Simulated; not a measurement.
TaS₂:
```yaml
crystal:
  lattice:
    - [3.37077, 0.00000, 0.00000]
    - [-1.68539, 2.91917, 0.00000]
    - [0.00000, 0.00000, 6.01388]
  atoms:
    - { symbol: Ta, position: [0.00000, 0.00000, 0.00000] }
    - { symbol: S, position: [0.66667, 0.33333, 0.74782] }
    - { symbol: S, position: [0.33333, 0.66667, 0.25218] }
```

Relaxed with r²SCAN+D4.

### Question
Decompose the optical modes at the zone centre into irreducible representations, and say which are infrared and Raman allowed.

### Answer
Point group -3m: Γ_opt = A1g + A2u + Eg + Eu. Infrared: A2u, Eu. Raman: A1g, Eg.

### Question
Assign frequencies (DFPT, DFT-r²SCAN+D4 with PAW potentials).

### Answer
Eu 215, Eg 269, A2u 371, A1g 377 cm⁻¹.

Space group P-3m1 (CdI2 type). This is a known high-temperature phase of the composition, computed here at zero pressure and temperature. The r²SCAN+D4 relaxation kept the symmetry of its start; whether a distortion lowers the energy is not shown. No spin polarisation was allowed. With an odd number of electrons in the cell and no spin polarisation, the count alone makes it a metal. As this level gives no gap, phonon frequencies hold no LO–TO term and depend on the k-mesh and smearing (Fermi–Dirac, 0.1 eV here). Spin–orbit coupling is left out wherever it is not named.

Potentials: the earlier of the program's two PAW sets. The files were generated under PBE; for other functionals the program regenerates the frozen cores, and for LDA and PBEsol the local potential too.
